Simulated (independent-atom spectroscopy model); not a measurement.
ZnH₄C₂O₆: photoelectron survey

Material: ZnH₄C₂O₆, density 2.403 g/cm³ (from a DFT-relaxed cell). Simulated survey. Each area is atoms × Dirac-Hartree-Slater cross section × dipole angular factor (unpolarised light) × TPP-2M mean free path, with flat transmission and tabulated elemental binding energies, so there are no chemical shifts. The TPP-2M gap parameter is set to 0, which shortens the paths if the solid is an insulator. At this photon energy non-dipole terms are ignored and TPP-2M is extrapolated. Listed are full shells bound by more than 14 eV, with kinetic energy above 150 eV and area above 1 % of the strongest (a doublet is listed only if both partners pass the cuts on binding and kinetic energy, and then whole if its stronger partner passes 1 %); Auger lines and the 2s levels of N, O and F are left out, and shallow levels are bands in real solids.

Conditions: photon energy 2984.3 eV, 90° between source and analyser.

```
binding energy (eV)  assignment  relative intensity
               88.6    Zn 3p3/2                12.9
               91.4    Zn 3p1/2                 6.8
              139.8       Zn 3s                12.4
              284.2        C 1s                11.3
              532.0        O 1s               100.0
             1021.8    Zn 2p3/2                84.3
             1044.9    Zn 2p1/2                44.0
             1196.2       Zn 2s                55.0
```

Task: How do the shares of the listed intensity compare with the atomic fractions?

Result: Zn: 65.9 % of the intensity, 7.7 % of the atoms; O: 30.6 % of the intensity, 46.2 % of the atoms; C: 3.5 % of the intensity, 15.4 % of the atoms. Subshell cross sections and mean free paths differ from peak to peak. No peak is listed for H (not excited, outside the range or under the cut).
